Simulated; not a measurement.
Starting cell, Mg₂Si (antifluorite type, space group Fm-3m):

```
Mg2Si
1.0
    0.00000     3.18221     3.18221
    3.18221     0.00000     3.18221
    3.18221     3.18221     0.00000
Si Mg
1 2
Direct
  0.00000   0.00000   0.00000
  0.25000   0.25000   0.25000
  0.75000   0.75000   0.75000
```

In this cell atom 1 (Si, nearest neighbour Mg at 2.756 Å; its periodic images, 4.5 Å or more away, move with it) is moved by s towards the nearest neighbour, unit vector (-0.577, -0.577, -0.577); all other atoms and the cell stay fixed.

These are PBE (plane waves to 420 eV, PAW, scalar-relativistic) values and carry that method's errors. k mesh 7×7×7 (Γ-centred), Fermi-Dirac smearing 0.05 eV. E stands for the smeared free energy. Mg2Si was relaxed with its symmetry unable to fall. The PAW data are the program's earlier set. ΔE is measured from the undisplaced structure.

The scan covers s from -0.280 to 0.280 Å in 11 points.

### Question
Is this a single well or a double well?

### Answer
A single well with its minimum at or next to zero displacement.

### Question
Is the energy the same for equal positive and negative displacements?

### Answer
Even: the same for both signs. With its periodic images moving along, the atom's site symmetry in this cell is m-3m.

### Question
What is the force constant k = d²E/ds² of this move at s = 0?

### Answer
4.85 eV/Å².

(For displaced atoms, the force is minus the slope of the energy, and its curvature is a force constant, which sets phonon frequencies.)
